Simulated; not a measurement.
ThAu₃ (AuCu3-type structure)

The computed numbers are results of PBEsol, scalar-relativistic (no spin polarisation) in a plane-wave PAW code at 420 eV, Γ-centred 8×8×8 mesh, 0.05 eV Gaussian smearing. The datasets are the program's generated set soft_2.

```xyz
4
Lattice="4.4040 0.0000 0.0000 0.0000 4.4040 0.0000 0.0000 0.0000 4.4040" Properties=species:S:1:pos:R:3 pbc="T T T"
Th    0.0000    0.0000    0.0000
Au    0.0000    2.2020    2.2020
Au    2.2020    2.2020    0.0000
Au    2.2020    0.0000    2.2020
```

The start was a prototype's sites filled with these elements, not a measured cell.

The cell is relaxed to zero pressure at this level.

The cell has space group Pm-3m (read at 0.01 Å). In it the stress is 0.09, 0.09, 0.09, 0.00, 0.00, 0.00 GPa and the largest force component 0.000 eV/Å. Each change below starts from this cell, without further relaxation. Stress is in GPa, positive in compression, in the order xx, yy, zz, yz, xz, xy; energies are counted from the cell above and are free energies with the smearing's entropy, which match forces and stress in a metal.

Problem. What happens when atom 1 (Th) is moved by 0.08 Å along z?

Solution. The energy changes by 13.9 meV per cell, and the force on it along the shift is -0.350 eV/Å (−F/u = 4.38 eV/Å²). Stress: 0.25, 0.25, 0.28, 0.00, 0.00, 0.00.
```
atom  Fx (eV/Å)     Fy      Fz
 Th1      0.000  0.000  -0.350
 Au2      0.000  0.000   0.233
 Au3      0.000  0.000  -0.116
 Au4      0.000  0.000   0.233
```
In a harmonic crystal the energy would rise by −½F·u = ½ × 4.38 × 0.08² eV = 14.0 meV, which matches.

Problem. A single strain component, atoms carried along, gave the stress -4.03, -2.88, -2.88, 0.00, 0.00, 0.00. Which component, and about how large?

Solution. An engineering strain of 3 % in xx; the energy changes by 31.4 meV per cell.

Spin–orbit coupling, which matters for such heavy elements, is left out.

Cost: 3 timed runs behind this (PBEsol single point; inputs of 4 atoms) took 4 to 7.8 s of wall time each, on 4 threads (processor not recorded). The program was a development build.
